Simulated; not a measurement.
ScCuS₂ (space group P3m1)

```
ScCuS2
1.0
    3.69934     0.00000     0.00000
   -1.84967     3.20372     0.00000
    0.00000     0.00000     5.90894
Sc Cu S
1 1 2
Direct
  0.00000   0.00000   0.00458
  0.33333   0.66667   0.39672
  0.66667   0.33333   0.26486
  0.33333   0.66667   0.77663
```

The slice is a (0001) plane (indices of the conventional cell) through the point (0.000, 0.000, 0.005) (fractional), spanned by u = [110] and v = [1 -1 0] in vectors of this cell: u (3.70 Å) and v (6.41 Å, at 90° to u). It covers one period; positions are fractions (u, v).

The numbers are results of PBEsol (plane waves to 420 eV, PAW, scalar-relativistic), not measurements. k mesh 10×10×6. Near the nuclei the fields are pseudised (PAW); where an atom keeps semicore shells as valence, they peak there. ScCuS2 is run without spin polarisation. ScCuS2 was relaxed with its symmetry unable to fall.

**Question.** Sketch the electrostatic potential energy of an electron, from the cell's mean on this plane as a map.

**Answer.** 
```
|xxxxx -*%@%*- xxxx|
|xxxx  =#%@%#=  xxx|
|xxxx :+#%%%#+: xxx|
|xx  .=*%%%%%*=.  x|
|   .=*#%%%%%#*=.  |
|:-=+#%%%%%%%%%#+=-|
|**##%%@%%%%%@%%##*|
|%%%@@@%%%#%%%@@@%%|
|@@@@@%#*****#%@@@@|
|@@@@%#+=-:-=+#%@@@|
|@@@%*=.     .=*%@@|
|@@%#=   xxx   =#%@|
|@@%+: xxxxxxx :+%@|
|@%#=  xxxxxxx  =#%|
|@%#- xxxxxxxxx -#%|
|@%*- xxxxxxxxx -*%|
|@%*- xxxxxxxxx -*%|
|@%#=  xxxxxxx  =#%|
|%%#+: xxxxxxx :+#%|
|%%%*=.  xxx  .=*%%|
|%%%#*=.     .=*#%%|
|%%%%%#+=-:-=+#%%%%|
|%%%@%%##***##%%@%%|
|#%%%@@@%%%%%@@@%%%|
|***#%@@@@@@@@@%#**|
|:-=+#%@@@@@@@%#+=-|
|   .=*%@@@@@%*=.  |
|xx   =#%@@@%#=   x|
|xxxx :+%@@@%+: xxx|
|xxxx  =#%@%#=  xxx|
|xxxxx -#%@%#- xxxx|
|xxxxx -*%@%*- xxxx|
```
Scale: ten equal steps from -1.00 (start of ' ') to 7.92 (end of '@'), in the order ' .:-=+*#%@'. Values: electrostatic potential energy of an electron, from the cell's mean, in eV. The map has 18 points along u (one character each, u = 0 at the left) and 32 along v (v = 0 in the bottom row). Points within 0.9 Å of a nucleus are blanked (x), as the pseudised field means little there. Values under -1 eV are set to -1. The zero, the cell's mean, hangs on the PAW cores.
